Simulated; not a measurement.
Here is the system:

hypothetical BeS (space group P6_422)

```yaml
crystal:
  lattice:
    - [3.42362, 0.00000, 0.00000]
    - [-1.71181, 2.96494, 0.00000]
    - [0.00000, 0.00000, 7.74571]
  atoms:
    - { symbol: Be, position: [0.00000, 0.50000, 0.33333] }
    - { symbol: Be, position: [0.50000, 0.50000, 0.66667] }
    - { symbol: Be, position: [0.50000, 0.00000, 0.00000] }
    - { symbol: S, position: [0.00000, 0.50000, 0.83333] }
    - { symbol: S, position: [0.50000, 0.50000, 0.16667] }
    - { symbol: S, position: [0.50000, 0.00000, 0.50000] }
```

Equation-of-state scan: isotropic scaling of the cell above, V₀ being its volume. Symmetry pins the atoms to their sites.

Calculation: PBEsol (plane waves to 420 eV, PAW, scalar-relativistic). k mesh 11×11×5 (Γ-centred), Fermi-Dirac smearing 0.05 eV. The energy includes the smearing's −TS. Compression counts positive. With the shape held, the modulus is that of even scaling; a crystal free to change shape is softer. BeS was placed on the given prototype; in this space group it isn't among the measured cells at hand, so it is a hypothetical phase, unless it forms under other conditions; the measured ambient cells at hand have space group No. 216. BeS was relaxed with its symmetry unable to fall. The relaxation of BeS began in P3_121 and ended in this group. ΔE is measured from the relaxed starting cell.

The scan covers V/V₀ from 0.840 to 1.160 in 9 points.

Q: What is the fitted pressure derivative B₀′?

A: 3.8.

Q: What bulk modulus at fixed cell shape B₀ follows from a third-order Birch-Murnaghan fit?

A: 105 GPa.

(Under strain, the slope of the energy per volume gives the stress and its curvature an elastic modulus.)
